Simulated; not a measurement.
# Is this Sc3Al structure a true minimum?

Level of theory: DFT PBE, scalar-relativistic, plane waves, PAW. Plane waves to 420 eV, a k mesh through Γ of 8×8×8 on the computed 8-atom cell and Gaussian smearing (0.10 eV); no spin polarisation.

The cell below (8 atoms, Pm-3n (No. 223)) is relaxed within its symmetry. It is a trial structure, and others of Sc3Al can lie lower.

```
Sc Al
1.0
     5.59819    0.00000    0.00000
     0.00000    5.59819    0.00000
     0.00000    0.00000    5.59819
Sc Al
6 2
Direct
  0.00000 0.50000 0.25000
  0.00000 0.50000 0.75000
  0.25000 0.00000 0.50000
  0.75000 0.00000 0.50000
  0.50000 0.75000 0.00000
  0.50000 0.25000 0.00000
  0.00000 0.00000 0.00000
  0.50000 0.50000 0.50000
```

For the test it was strained at random by about 1.5 %, the atoms were moved at random (σ = 0.15 Å), and all was relaxed without symmetry on a coarse k mesh with 0.1 eV smearing.

The k mesh leaves about 4 meV/atom of noise in metals.

Task: Does it come back?

Result: It returns to Pm-3n (No. 223), within 1 meV/atom of the start's energy. So it is a local minimum, stable against the distortions that fit this cell and this draw; softer or longer ones aren't excluded.

Wall time of the runs with 8 atoms in the input, where recorded: PBE single point, 9.8 s; PBE cell relaxation (2 runs), 2.6 to 5 min each. They ran on one thread of AMD EPYC (Zen 3). The times give a sense of scale, and aren't a controlled comparison. The hosts were shared with other jobs. The program was a development build.
